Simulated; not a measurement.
An input:

Input:
```yaml
crystal:
  lattice:
    - [3.1434206535, 0.0, 0.0]
    - [-1.5717103268, 2.7222821408, 0.0]
    - [0.0, 0.0, 5.0928171292]
  atoms:
    - { symbol: Al, position: [0.0, 0.0, 0.9992822195] }
    - { symbol: Ga, position: [0.6666666667, 0.3333333333, 0.4972951762] }
    - { symbol: N, position: [0.6666666667, 0.3333333333, 0.1122132865] }
    - { symbol: N, position: [0.0, 0.0, 0.6275993178] }
kpoints:
  mp_grid: { grid: [10, 10, 6] }
hamiltonian:
  xc: r2scan
  pseudopotentials: { kind: paw }
scf:
  occupations: { method: gaussian, width: 0.01 }
relax:
  f_tol: 0.01
  max_steps: 60
  cell: { stress_tol: 0.03 }
output: { eigenvalues: true }
```

Problem. How many symmetry operations and irreducible k-points will the run report?

Solution. 6 operations, 72 of 600 k-points.

Problem. With a cutoff of 500 eV, how many plane waves at Γ?

Solution. 1099.

It took around 26 core-seconds (rough) on shared server cores.

Space group P3m1. The first step of the workflow began from a Materials Project structure, measured or hypothetical; the Crystallography Open Database copy checked does not list it. With Al and Ga taken as one species the cell has the higher symmetry P6_3mc, so it may be an ordered model of a mixed-site phase. Its standing as an ambient phase is unchecked. The r²SCAN relaxation kept the symmetry of its start; its stability against distortions is not shown here.

Potentials: the later of the program's two PAW sets.

The program is a plane-wave DFT code.
